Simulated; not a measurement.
With PBE in a plane-wave PAW code, TeO2 in the orthorhombic phase (P2_12_12_1; Te on 4a, O on 4a, O on 4a) relaxes to a = 4.501 Å, b = 5.141 Å, c = 8.835 Å. O on 4a has 2 nearest neighbours from 1.93 Å (bent). Its formation energy from the elements is -0.96 eV/atom, with no fitted shifts.

It is gapped at this level: 2.92 eV (indirect).

The workflow started from a Materials Project entry (that database holds measured and hypothetical structures alike); the Crystallography Open Database files this formula in space group No. 19, but the cells were not matched. Its standing as an ambient phase is unchecked. Symmetry was held in the PBE relaxation; its stability against distortions is not shown here. The references are the lowest solids computed at this level, not always the standard phases (solids in place of the gases). Scalar-relativistic: spin–orbit coupling is off unless named, which matters more the heavier the elements.

Potentials: the later of the program's two PAW sets.
